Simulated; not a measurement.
Relaxed-ion elastic tensor of MgSe (rock salt, Fm-3m) in GPa (Voigt order), the unnamed program at the PBE level (PAW); density 4.10 g/cm³, 20.89 Å³ per atom.

|  | 1 | 2 | 3 | 4 | 5 | 6 |
|---|---|---|---|---|---|---|
| 1 | 114 | 33.9 | 33.9 | 0.0 | 0.0 | 0.0 |
| 2 | 33.9 | 114 | 33.9 | 0.0 | 0.0 | 0.0 |
| 3 | 33.9 | 33.9 | 114 | 0.0 | 0.0 | 0.0 |
| 4 | 0.0 | 0.0 | 0.0 | 42.4 | 0.0 | 0.0 |
| 5 | 0.0 | 0.0 | 0.0 | 0.0 | 42.4 | 0.0 |
| 6 | 0.0 | 0.0 | 0.0 | 0.0 | 0.0 | 42.4 |

Task: Is the crystal mechanically stable?

Result: Yes: the smallest eigenvalue of C is 42.4 GPa.

Task: Work out the Voigt, Reuss and Hill averages.

Result: K_V = 60.7, K_R = 60.7, K_H = 60.7; G_V = 41.4, G_R = 41.4, G_H = 41.4 GPa.

Task: Give Young's modulus, Poisson's ratio, Pugh's ratio and the universal anisotropy index.

Result: E = 9KG/(3K + G) = 101 GPa; ν = 0.22; K/G = 1.46 (brittle by the Pugh limit of 1.75); A_U = 5G_V/G_R + K_V/K_R − 6 = 0.00.

Task: Estimate the sound speeds and the Debye temperature.

Result: v_l = √((K + 4G/3)/ρ) = 5310 m/s, v_t = √(G/ρ) = 3180 m/s, mean 3520 m/s; Θ = (h/k)(3n/4πV)^(1/3) v_m = 380 K.

Task: Give the Zener ratio and Young's modulus along [100], [110] and [111].

Result: A = 2C44/(C11 − C12) = 1.06; 1/E = S11 − 2(S11 − S12 − S44/2)Γ with Γ = 0, 1/4, 1/3 gives 98.5, 102, 103 GPa.

The PBE relaxation kept the symmetry of its start; phonons on a q-mesh show no instability.

Potentials: the later of the program's two PAW sets.
